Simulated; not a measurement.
Sr₂AlO and its competing phases

Computed with an electronic-structure code, DFT PBE, scalar-relativistic, plane waves, PAW. Settings: cutoff 420 eV, Γ-centred meshes spaced at most about 0.3 Å⁻¹, and about 0.25 Å⁻¹ or finer for metals (2π included), Gaussian smearing. No spin polarisation.

The zero of energy is the elements' standard structures at the same level (O₂ as a molecule); no fitted shifts are applied.

All energies are static (0 K, no zero-point motion). In Sr2AlO P-4m2 an odd number of electrons in the primitive cell allows no gap without spin; a larger cell or a magnetic state could open one. A magnetic state wasn't ruled out in cells without spin, among them Sr2AlO P-4m2.

The competitors are the elements and 15 reference phases of this chemical system (from databases or known types, among them Al11O18, Al2O, Al2O3, AlO2, Sr12Al14O33, Sr2Al, Sr5Al9, SrAl2), relaxed at the same level; some compounds that the Crystallography Open Database lists (AlO, Sr2Al6O11) aren't among them, so the margin is a lower bound.

The candidate was reached from: CdHgSe2 type (P-4m2).

```yaml
crystal:
  lattice:
    - [3.83420, 0.00000, 0.00000]
    - [0.00000, 3.83420, 0.00000]
    - [0.00000, 0.00000, 8.37544]
  atoms:
    - { symbol: Sr, position: [0.00000, 0.50000, 0.17291] }
    - { symbol: Sr, position: [0.50000, 0.00000, 0.82709] }
    - { symbol: Al, position: [0.50000, 0.50000, 0.50000] }
    - { symbol: O, position: [0.00000, 0.00000, 0.00000] }
```

**Question.** Is it stable, and against what?

**Answer.** Not stable. Its formation energy is -1.054 eV/atom. The lowest competing mixture at this composition is this:

```
 phase      space group   source  share of atoms  ΔE_f (eV/atom)
    Sr                -  element          0.1111           0.000
Sr5Al9   R-3m (No. 166)      COD          0.3889          -0.258
   SrO  Fm-3m (No. 225)      COD          0.5000          -2.719
```

The mixture lies at -1.460 eV/atom, and the candidate lies at least 0.41 eV/atom above it. The candidate matches no cell in the subsets of the Crystallography Open Database and the Materials Project at hand. A phase this far over the hull is unlikely to be made.
